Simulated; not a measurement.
Input and command of a calculation (plane waves; scalar-relativistic PAW potentials unless the input names others):

```yaml
crystal:
  lattice:
    - [4.2041099665, 0.0, 0.0]
    - [0.0, 4.2041099665, 0.0]
    - [0.0, 0.0, 24.9455093324]
  atoms:
    - { symbol: Sn, position: [0.5, 0.5, 0.3407426919] }
    - { symbol: Se, position: [0.0, 0.0, 0.3407426919] }
    - { symbol: Sn, position: [0.0, 0.0, 0.4492878332] }
    - { symbol: Se, position: [0.5, 0.5, 0.4493294268] }
    - { symbol: Sn, position: [0.5, 0.5, 0.6498184271] }
    - { symbol: Se, position: [0.0, 0.0, 0.5854502058] }
    - { symbol: C, position: [0.0, 0.0, 0.6585587106], spin: 2.0 }
basis:
  ecutwfc: 420
kpoints:
  mp_grid: { grid: [6, 5, 2] }
hamiltonian:
  xc: pbesol
scf:
  occupations: { method: gaussian, width: 0.05 }
  max_iter: 100
output:
  forces: true
  eigenvalues: true
magnetization:
  spin_polarized: true
efield:
  axis: 3
  dipole_correction: true
  ramp_width: 0.04
```

```bash
dft run input.yaml --threads 2 --pin off --max-ram 5120MiB --backend cpu --events-out ev --progress --plain --runs-dir out
```

Abridged log:
```
Pseudopotentials: kind: paw
Pseudopotential: Sn, paw, valence charge 14, recommended cutoff 420 eV (normal)
Pseudopotential: Se, paw, valence charge 16, recommended cutoff 420 eV (normal)
Pseudopotential: C, paw, valence charge 4, recommended cutoff 420 eV (normal)
Functional definition: PBEsol
Crystal: 7 atoms, lattice volume = 440.900 Å³
Basis set: ecut = 420 eV, 8527 PW (Γ), exchange–correlation on 60×60×360 points (8 copies of the dense FFT grid, shifted against one another)
Bands: 58, of which v1, the nominal top of the filled ones, is band 47 counted from 1 (46 counted from 0)
Symmetry: 4 space group operations
k-points: 24 of 60
Initial density: superposition of atomic densities (neutral atoms: chi_scale 0, normalization atom)
Starting moments: Σ|m| = 2 μB on 1 of 7 sites
Initial wavefunctions: pseudopotential atomic-orbital guess
Functional: x = pbesol(κ = 0.804, μ = 0.12345679), c = pbesol(β = 0.046)
SCF iter   1: F=—  HF=-34366.170885 eV  |F-HF|=—  |Δ(HF+E_count)|=         —  Δρ=1.99e-2 (↑9.42e-3 ↓1.99e-2) dr2=7.02e0  dr2_m=2.67e-1  M=1.237 μB ∫|m|=1.384 μB  β_m=0.30  ethr=3.10e-3  p= 0.000 e·Å  D=-1.48e-6 V/Å  ΔV_dip=0.00 eV  dr2_dipole=1.74e-1  V_vac-E_F(+/−)=5.49/5.49 eV  ⟨swp⟩=9.1  Hψ=12046  notcnv=0  defer=3
efield: sawtooth ramp at fractional position 0.9797 (placed from the atoms, in the widest stretch of the axis that holds none; the zero of the levels goes with the place), width 0.0400; the density the first Hamiltonian is built on has a dipole p =  0.000 e·Å; the dipole correction subtracts the counter field D = -1.48e-6 V/Å, which shifts the + side's vacuum level by +0.00 eV against the − side's; the planar-averaged density in the ramp window peaks in size at 5.1e-6 e/Å³
spin=Collinear: LDOS preconditioning applied to the charge; magnetization (m = ρ↑ − ρ↓) channel mixes plain (no charge-response kernel on spin).
SCF iter   2: F=—  HF=-34365.711426 eV  |F-HF|=—  |Δ(HF+E_count)|=   4.59e-1  Δρ=1.54e-2 (↑6.79e-3 ↓1.54e-2) dr2=4.48e0  dr2_m=1.61e-1  M=1.100 μB ∫|m|=1.228 μB  β_m=0.30  ethr=3.10e-3  p=-0.012 e·Å  D=-4.93e-3 V/Å  ΔV_dip=0.12 eV  dr2_dipole=2.08e-1  V_vac-E_F(+/−)=5.23/5.11 eV  ⟨swp⟩=2.0  Hψ=3562  notcnv=0  defer=172  κ⁻¹=1.0e0(r=1)
spin=Collinear: Resta preconditioning applied to the charge; magnetization (m = ρ↑ − ρ↓) channel mixes plain (no charge-response kernel on spin).
SCF iter   3: F=—  HF=-34365.271754 eV  |F-HF|=—  |Δ(HF+E_count)|=   4.40e-1  Δρ=1.05e-2 (↑1.05e-2 ↓4.59e-3) dr2=2.90e0  dr2_m=1.63e-1  M=0.839 μB ∫|m|=0.930 μB  β_m=0.30  ethr=3.10e-3  p=-0.177 e·Å  D=-7.28e-2 V/Å  ΔV_dip=1.82 eV  dr2_dipole=1.32e0  V_vac-E_F(+/−)=5.07/3.26 eV  ⟨swp⟩=3.4  Hψ=4976  notcnv=0  defer=191  κ⁻¹=3.3e-2(r=2)
SCF iter   4: F=—  HF=-34365.138477 eV  |F-HF|=—  |Δ(HF+E_count)|=   1.33e-1  Δρ=7.04e-3 (↑7.04e-3 ↓5.82e-3) dr2=2.15e-1  dr2_m=1.38e-1  M=0.460 μB ∫|m|=0.680 μB  β_m=0.30  ethr=3.08e-3  p=-0.038 e·Å  D=-1.55e-2 V/Å  ΔV_dip=0.39 eV  dr2_dipole=6.87e-2  V_vac-E_F(+/−)=4.80/4.41 eV  ⟨swp⟩=2.3  Hψ=3508  notcnv=0  defer=179  κ⁻¹=1.1e-2(r=3)
SCF iter   5: F=—  HF=-34365.197588 eV  |F-HF|=—  |Δ(HF+E_count)|=   5.91e-2  Δρ=5.76e-3 (↑5.76e-3 ↓4.98e-3) dr2=1.08e-1  dr2_m=1.04e-1  M=0.325 μB ∫|m|=0.604 μB  β_m=0.30  ethr=2.29e-4  p=-0.067 e·Å  D=-2.74e-2 V/Å  ΔV_dip=0.68 eV  dr2_dipole=1.75e-2  V_vac-E_F(+/−)=4.87/4.19 eV  ⟨swp⟩=2.5  Hψ=3601  notcnv=0  defer=196  κ⁻¹=4.1e-3(r=4)
SCF iter   6: F=—  HF=-34365.247515 eV  |F-HF|=—  |Δ(HF+E_count)|=   4.99e-2  Δρ=4.46e-3 (↑4.42e-3 ↓4.46e-3) dr2=6.72e-2  dr2_m=7.47e-2  M=0.211 μB ∫|m|=0.542 μB  β_m=0.30  ethr=1.15e-4  p=-0.054 e·Å  D=-2.21e-2 V/Å  ΔV_dip=0.55 eV  dr2_dipole=2.45e-2  V_vac-E_F(+/−)=4.85/4.30 eV  ⟨swp⟩=2.0  Hψ=3194  notcnv=0  defer=196  κ⁻¹=9.7e-4(r=5)
SCF iter   7: F=—  HF=-34365.279721 eV  |F-HF|=—  |Δ(HF+E_count)|=   3.22e-2  Δρ=3.60e-3 (↑3.60e-3 ↓3.16e-3) dr2=1.05e-2  dr2_m=4.43e-2  M=0.252 μB ∫|m|=0.487 μB  β_m=0.30  ethr=7.15e-5  p=-0.071 e·Å  D=-2.93e-2 V/Å  ΔV_dip=0.73 eV  dr2_dipole=1.22e-3  V_vac-E_F(+/−)=4.92/4.19 eV  ⟨swp⟩=1.9  Hψ=3251  notcnv=0  defer=190  κ⁻¹=1.9e-4(r=6)
SCF iter   8: F=—  HF=-34365.301607 eV  |F-HF|=—  |Δ(HF+E_count)|=   2.19e-2  Δρ=2.79e-3 (↑2.79e-3 ↓2.73e-3) dr2=3.19e-3  dr2_m=3.06e-2  M=0.214 μB ∫|m|=0.437 μB  β_m=0.30  ethr=1.12e-5  p=-0.071 e·Å  D=-2.91e-2 V/Å  ΔV_dip=0.73 eV  dr2_dipole=7.14e-4  V_vac-E_F(+/−)=4.86/4.14 eV  ⟨swp⟩=2.0  Hψ=4016  notcnv=0  defer=186  κ⁻¹=1.7e-5(r=7)
   ...
SCF iter  15: F=—  HF=-34365.351059 eV  |F-HF|=—  |Δ(HF+E_count)|=   3.53e-4  Δρ=5.30e-5 (↑5.30e-5 ↓3.73e-5) dr2=1.37e-5  dr2_m=7.82e-6  M=0.085 μB ∫|m|=0.101 μB  β_m=1.20  ethr=2.55e-8  p=-0.073 e·Å  D=-3.00e-2 V/Å  ΔV_dip=0.75 eV  dr2_dipole=5.39e-6  V_vac-E_F(+/−)=4.86/4.11 eV  ⟨swp⟩=3.0  Hψ=5499  notcnv=0  defer=184  κ⁻¹=2.9e-5(r=6)
SCF iter  16: F=—  HF=-34365.351100 eV  |F-HF|=—  |Δ(HF+E_count)|=   4.14e-5  Δρ=3.25e-5 (↑3.25e-5 ↓2.03e-5) dr2=2.70e-5  dr2_m=2.44e-6  M=0.078 μB ∫|m|=0.090 μB  β_m=1.20  ethr=1.46e-8  p=-0.073 e·Å  D=-3.00e-2 V/Å  ΔV_dip=0.75 eV  dr2_dipole=1.21e-5  V_vac-E_F(+/−)=4.86/4.11 eV  ⟨swp⟩=2.1  Hψ=3792  notcnv=0  defer=184  κ⁻¹=6.5e-6(r=7)
SCF iter  17: F=—  HF=-34365.351118 eV  |F-HF|=—  |Δ(HF+E_count)|=   1.83e-5  Δρ=1.56e-5 (↑1.56e-5 ↓1.36e-5) dr2=6.17e-7  dr2_m=7.84e-7  M=0.071 μB ∫|m|=0.082 μB  β_m=1.20  ethr=1.46e-8  p=-0.073 e·Å  D=-2.98e-2 V/Å  ΔV_dip=0.74 eV  dr2_dipole=3.07e-9  V_vac-E_F(+/−)=4.86/4.11 eV  ⟨swp⟩=2.0  Hψ=3378  notcnv=0  defer=184  κ⁻¹=3.0e-6(r=8)
SCF iter  18: F=—  HF=-34365.351127 eV  |F-HF|=—  |Δ(HF+E_count)|=   8.67e-6  Δρ=8.18e-6 (↑8.18e-6 ↓6.15e-6) dr2=4.95e-7  dr2_m=1.81e-7  M=0.065 μB ∫|m|=0.074 μB  β_m=1.20  ethr=6.56e-10  p=-0.073 e·Å  D=-2.98e-2 V/Å  ΔV_dip=0.74 eV  dr2_dipole=1.83e-7  V_vac-E_F(+/−)=4.86/4.11 eV  ⟨swp⟩=3.0  Hψ=5359  notcnv=0  defer=184  κ⁻¹=1.0e-6(r=8)
SCF iter  19: F=—  HF=-34365.351130 eV  |F-HF|=—  |Δ(HF+E_count)|=   2.72e-6  Δρ=2.52e-6 (↑2.42e-6 ↓2.52e-6) dr2=3.39e-8  dr2_m=1.72e-8  M=0.061 μB ∫|m|=0.069 μB  β_m=1.20  ethr=1.06e-10  p=-0.073 e·Å  D=-2.98e-2 V/Å  ΔV_dip=0.74 eV  dr2_dipole=7.16e-10  V_vac-E_F(+/−)=4.86/4.11 eV  ⟨swp⟩=13.5  Hψ=13753  notcnv=0  κ⁻¹=1.0e-6(r=8)
SCF iter  20: F=—  HF=-34365.351130 eV  |F-HF|=—  |Δ(HF+E_count)|=   3.63e-7  Δρ=1.45e-6 (↑1.45e-6 ↓1.31e-6) dr2=2.29e-8  dr2_m=5.31e-9  M=0.059 μB ∫|m|=0.068 μB  β_m=1.20  ethr=3.60e-11  p=-0.073 e·Å  D=-2.98e-2 V/Å  ΔV_dip=0.74 eV  dr2_dipole=4.28e-9  V_vac-E_F(+/−)=4.86/4.11 eV  ⟨swp⟩=5.2  Hψ=9654  notcnv=0  κ⁻¹=4.0e-6(r=8)
SCF iter  21: F=—  HF=-34365.351130 eV  |F-HF|=—  |Δ(HF+E_count)|=   1.22e-7  Δρ=7.52e-7 (↑6.57e-7 ↓7.52e-7) dr2=5.36e-9  dr2_m=1.40e-9  M=0.058 μB ∫|m|=0.067 μB  β_m=1.20  ethr=2.44e-11  p=-0.073 e·Å  D=-2.98e-2 V/Å  ΔV_dip=0.74 eV  dr2_dipole=9.33e-10  V_vac-E_F(+/−)=4.86/4.11 eV  ⟨swp⟩=4.8  Hψ=8692  notcnv=0  κ⁻¹=1.6e-6(r=8)
SCF iter  22: F=-34365.351130 eV  HF=-34365.351130 eV  |F-HF|=4.21e-9  |Δ(HF+E_count)|=   2.27e-8  Δρ=2.49e-7 (↑2.26e-7 ↓2.49e-7) dr2=1.39e-9  dr2_m=6.47e-11  M=0.057 μB ∫|m|=0.066 μB  ethr=5.70e-12  p=-0.073 e·Å  D=-2.98e-2 V/Å  ΔV_dip=0.74 eV  dr2_dipole=4.82e-11  V_vac-E_F(+/−)=4.86/4.11 eV  ⟨swp⟩=5.2  Hψ=8747  notcnv=0
SCF 1 converged in 22 iterations: F = -34365.351130 eV  dr2 = 1.39e-9
this state was not tested for a lower state beside it, because the mixer in use, unlike msr1, does not test its closes by its own steps (another_mixer; see scf.mixing.algorithm and scf.lower_state_search)
SCF converged after 22 iterations
Magnetization: 0.0574 μB (47.0287 up, 46.9713 down)
Absolute magnetization: 0.0657 μB (∫|ρ↑−ρ↓|, with the PAW one-centre terms)
Spin contamination: 0.0022 ħ² per cell (⟨S²⟩ above its minimum at these occupations)
Per-site moments (μB) at R_I (Å): [(0.00026626, 1.11735995), (0.00040630, 1.11693195), (0.00023524, 1.11693195), (0.00061095, 1.11735995), (0.00826622, 1.22955502), (-0.00090535, 0.75228816), (0.01817526, 0.75228816)]
Free energy (F): -34365.351130 eV
Harris-Foulkes:  -34365.351130 eV  (|F-HF|=4.21e-9)
Internal energy: -34365.346531 eV  (E = F + TS)
E sigma→0 (E₀):  -34365.348830 eV
Entropy (-TS):   -0.004600 eV (-0.657 meV/atom)
Fermi energy:    0.692493 eV
Dipole field:    D = -0.029760 V/Å  (p = -0.072512 e·Å, saw-weighted, corrected)
Work function:   Φ+ = 4.8560 eV   Φ− = 4.1136 eV
Levels:          The Fermi level and band energies are counted from a zero that moves with the ramp; work functions are not
--- Forces (eV/Å), atoms counted from 1 ---
  atom   1  Sn     0.00000000     0.00000000     0.05108209
  atom   2  Se     0.00000000     0.00000000    -0.16156306
  atom   3  Sn     0.00000000     0.00000000     0.07476578
  atom   4  Se     0.00000000     0.00000000     0.05321682
  atom   5  Sn     0.00000000     0.00000000    -0.11833546
  atom   6  Se     0.00000000     0.00000000     0.13138637
  atom   7  C      0.00000000     0.00000000    -0.03054854
```

Task: What should be changed?

Result: The fault is a mesh that breaks the symmetry (kpoints.mp_grid.grid: [6, 6, 1] → [6, 5, 2], the first being the value of the sound run). Setting it back cures it. The log, from which this was withheld above, says: «Warning: crystal.symmetry: narrowed to the stabiliser of the k-point mesh — unitary ops 8 → 4; excluded 4 operations that carry a point of the 6×5×2 mesh (shift [0, 0, 0]) off the mesh (the run samples exactly the mesh kpoints.mp_grid names, as under crystal.symmetry.detect: false, and its converged state has the mesh's symmetry, not the crystal's; ε∞ …» The run converged all the same, with an energy at zero smearing 2.69 meV/atom below the reference's, largest force 0.162 eV/Å, no gap on the mesh, so convergence alone doesn't show that an input is right. A reference run on usual settings, whose relaxation ended at this geometry, converged, and the end of its own relaxation has largest force 0.061 eV/Å, no gap on the mesh.

It took 49 s on 2 threads of Intel(R) Xeon(R) 6975P-C (Granite Rapids), with other jobs on the host, peak memory 1.2 GiB.